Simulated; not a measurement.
Question: HfSi$_{2}$ in space group Cmcm (No. 63; Si on 4c, Si on 4c, Hf on 4c) is relaxed with DFT-r²SCAN with PAW potentials. What lattice parameters of the conventional cell result?

Answer: a = 3.658 Å, b = 14.577 Å, c = 3.642 Å.

Question: Give the free coordinates with the occupied sites.

Answer: In one choice of origin and axes:

```json
[
 {"atom": "Si", "site": "4c", "symmetry": "m2m", "x": "0.0000", "y": "0.0533", "z": "0.2500"},
 {"atom": "Si", "site": "4c", "symmetry": "m2m", "x": "0.0000", "y": "0.2498", "z": "0.7500"},
 {"atom": "Hf", "site": "4c", "symmetry": "m2m", "x": "0.0000", "y": "0.3943", "z": "0.2500"}
]
```

Question: Is it a metal or does it have a gap at this level?

Answer: No gap at this level.

The r²SCAN relaxation kept the symmetry of its start. The run is not spin-polarised. Scalar-relativistic: spin–orbit coupling is off unless named, which matters more the heavier the elements.

Potentials: the later of the program's two PAW sets.
